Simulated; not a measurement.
Mg in Y$_{2}$BiO$_{2}$

Theory: DFT PBE+D3(BJ), scalar-relativistic, plane waves, PAW.

Settings: cutoff 420 eV, Γ-centred mesh 12×12×12 on the computed 5-atom cell, Gaussian smearing of 0.10 eV; no spin polarisation for the host; each changed cell takes a mesh and smearing chosen by its own gap and starts from the host's moments or customary ones, or runs without spin. Cells and atoms are relaxed to the nearest stationary point that keeps the symmetry of their start (forces under 0.02 to 0.04 eV/Å, stress under 0.1 to 0.2 GPa); energies are at zero smearing, without zero-point or thermal terms.

Relaxed host (gap on the mesh 0 eV):

```
Y Bi O
1.0
    -1.92616    1.92616    6.68068
     1.92616   -1.92616    6.68068
     1.92616    1.92616   -6.68068
Y Bi O
2 1 2
Cartesian
  0.0000 0.0000 8.9173
  0.0000 0.0000 4.4441
  0.0000 0.0000 0.0000
  0.0000 1.9262 3.3403
  1.9262 0.0000 3.3403
```

Cases: (1) 1 Mg in a 1×1×1 repeat of the cell, at (0.200 0.500 0.700) in fractions of that repeat, 2.07 Å from the nearest atom of the relaxed host.

Question: Give the energy per Mg taken from Mg metal (negative: uptake is favourable), the mean voltage, the swelling and the final surroundings.

Answer:
| case | formula | energy per Mg (eV) | mean voltage (V) | ΔV (%) | principal strains (%) | nearest host atoms of the first Mg | gap (eV) |
| --- | --- | --- | --- | --- | --- | --- | --- |
| 1 | Y2MgBiO2 | 0.88 | -0.44 | +24.9 | +9.6 +9.2 +4.3 | 4 (Bi) from 2.91 Å | 0 |

Each ion keeps what symmetry its start has, so a lower place off a symmetric site can be missed, above all for H.

Voltages count 2 electrons per Mg and hold for the ions inside the host, not for its break-up into other phases.

Relaxed structure of case 1:

Space group Immm (No. 71). a = 4.019 Å, b = 4.207 Å, c = 14.647 Å, α = 90.00°, β = 90.00°, γ = 90.00°
| atom | site | symmetry | x | y | z |
| --- | --- | --- | --- | --- | --- |
| Y | 4i | mm2 | 0.0000 | 0.0000 | 0.6838 |
| Bi | 2d | mmm | 0.0000 | 0.5000 | 0.0000 |
| O | 4j | mm2 | 0.5000 | 0.0000 | 0.7546 |
| Mg | 2b | mmm | 0.5000 | 0.0000 | 0.0000 |

Spin-orbit coupling is left out. Spin polarisation was left out, and a magnetic state may lie lower. In Y2MgBiO2 a bond of the host changes by more than 0.6 Å or the volume by a third: the framework has rearranged or swollen or shrunk strongly, and the figure may no longer describe a topotactic step.

Cost: 2 runs of about 9 core-minutes in all, on Arm Neoverse V1 (shared hosts).